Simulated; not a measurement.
Input:

YGe:
Space group Cmcm (No. 63); a = 4.2974 Å, b = 10.7592 Å, c = 3.9639 Å, α = β = γ = 90.00°

```
atom  site  symmetry       x       y       z
----  ----  --------  ------  ------  ------
Y       4c       m2m  0.0000  0.1384  0.7500
Ge      4c       m2m  0.0000  0.5851  0.2500
```
(The calculation used a cell of 4 atoms; values per cell refer to that cell.)

This is the PBE-relaxed structure.

Question: All from DFT-PBE with PAW potentials, unless another level is named. Estimate the electronic character.

Answer: metallic (no gap).

Question: Give the density of states at the Fermi level.

Answer: 0.50 states/eV per atom (mean over ±0.08 eV).

Question: And the formation energy from the elements (no fitted shifts)?

Answer: -0.91 eV/atom.

The workflow started from a Materials Project entry (that database holds measured and hypothetical structures alike); the Crystallography Open Database copy checked does not list it. Whether it is the stable phase at ambient conditions was not checked. Symmetry was held in the PBE relaxation; whether a distortion lowers the energy is not shown. The run is not spin-polarised. The references are the lowest solids computed at this level, not always the standard phases. Spin–orbit coupling is left out wherever it is not named.

Potentials: the earlier of the program's two PAW sets.
